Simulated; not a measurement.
VMo (space group Cmmm)

```xyz
2
Lattice="1.5256 -2.1974 0.0000 1.5256 2.1974 0.0000 0.0000 0.0000 4.2071" Properties=species:S:1:pos:R:3 pbc="T T T"
V      1.5256     0.0000     2.1035
Mo     0.0000     0.0000     0.0000
```

The slice is a (110) plane (indices of the conventional cell) through the point (0.000, 0.000, 0.000) (fractional), spanned by u = [100] and v = [001] in vectors of this cell: u (2.68 Å) and v (4.21 Å, at 90° to u). It covers one period; positions are fractions (u, v).

Level of theory: PBEsol (plane waves to 420 eV, PAW, scalar-relativistic). k mesh 18×18×11. Near the nuclei the fields are pseudised (PAW); where an atom keeps semicore shells as valence, they peak there. This structure of VMo comes from the Materials Project and wasn't matched to a measured cell, so whether it has been observed is unchecked. VMo is run without spin polarisation. VMo was relaxed with its symmetry unable to fall.

What is the valence density on the shortest Mo–Mo line in this plane (2.68 Å), at its midpoint?

0.40 e/Å³.

What is the ELF at the midpoint of the shortest Mo–Mo line in this plane (2.68 Å)?

0.28.

Sketch the electrostatic potential energy of an electron, from the cell's mean on this plane as a map.


```
|xxxxxxxxxxxxxx0011331100xxxxxxxxxxxx|
|xxxxxxxxxxxxxx0022442200xxxxxxxxxxxx|
|xxxxxxxxxxxxxx0044554400xxxxxxxxxxxx|
|xxxxxxxxxxxx00336677663300xxxxxxxxxx|
|xxxxxxxxxx002255778877552200xxxxxxxx|
|xxxxxx00002255779999997755220000xxxx|
|000000113355778899999988775533110000|
|334444556677889999999999887766554444|
|777777778888999999999999998888777777|
|888888888888888888888888888888888888|
|999999998888887777777777888888999999|
|999999888877776666666666777788889999|
|999999887777666666666666667777889999|
|999999887777666655555566667777889999|
|999999887777666666666666667777889999|
|999999888877776666666666777788889999|
|999999998888887777777777888888999999|
|888888888888888888888888888888888888|
|777777778888999999999999998888777777|
|334444556677889999999999887766554444|
|000000113355778899999988775533110000|
|xxxxxx00002255779999997755220000xxxx|
|xxxxxxxxxx002255778877552200xxxxxxxx|
|xxxxxxxxxxxx00336677663300xxxxxxxxxx|
|xxxxxxxxxxxxxx0044554400xxxxxxxxxxxx|
|xxxxxxxxxxxxxx0022442200xxxxxxxxxxxx|
|xxxxxxxxxxxxxx0011331100xxxxxxxxxxxx|
|xxxxxxxxxxxxxx0011331100xxxxxxxxxxxx|
```
Scale: ten equal steps from 4.00 (start of '0') to 12.22 (end of '9'), in the order '0123456789'. Values: electrostatic potential energy of an electron, from the cell's mean, in eV. The map has 18 points along u (two characters each, u = 0 at the left) and 28 along v (v = 0 in the bottom row). Points within 1 Å of a nucleus are blanked (x), as the pseudised field means little there. Values under 4 eV are set to 4. The zero, the cell's mean, hangs on the PAW cores.
